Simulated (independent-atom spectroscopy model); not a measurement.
Model calculation of the specular X-ray reflectivity by Parratt recursion with Névot-Croce roughness and Henke factors; no beam divergence or background; θ is the grazing angle of incidence, not 2θ. Photon energy 10000 eV (λ = 1.2398 Å).

Q: A film of Pd lies on SiC (density 3.21 g/cm³, roughness 0.19 nm). What thickness, density and surface roughness give this curve?

```tsv
θ (°)	log₁₀ R
0.08	-0.01
0.11	-0.02
0.14	-0.02
0.17	-0.03
0.2	-0.04
0.23	-0.05
0.26	-0.06
0.29	-0.08
0.32	-0.12
0.35	-0.26
0.38	-0.85
0.41	-0.92
0.44	-1.64
0.47	-1.22
0.5	-1.85
0.53	-2.08
0.56	-1.67
0.59	-2.15
0.62	-3.06
0.65	-2.13
0.68	-2.25
0.71	-3.47
0.74	-2.85
0.77	-2.48
0.8	-2.83
0.83	-4.75
0.86	-3.01
0.89	-2.85
0.92	-3.33
0.95	-4.12
0.98	-3.26
1.01	-3.20
1.04	-3.68
1.07	-4.04
1.1	-3.52
1.13	-3.50
1.16	-3.90
1.19	-4.09
1.22	-3.76
1.25	-3.76
1.28	-4.06
1.31	-4.18
1.34	-3.98
1.37	-3.99
1.4	-4.20
1.43	-4.29
1.46	-4.18
1.49	-4.19
1.52	-4.33
1.55	-4.40
```

A: The curve was made with thickness 28.4 nm, density 10.59 g/cm³ and roughness 0.94 nm. In a fit the fringe spacing fixes the thickness, the fringe contrast, and the critical angle where the film's is the higher one, the density, and the decay at high angle the roughness. Three successive clear minima on this grid, from 1.19° to 1.43°, give λ/(2Δsin θ) ≈ 30 nm without a refraction correction.
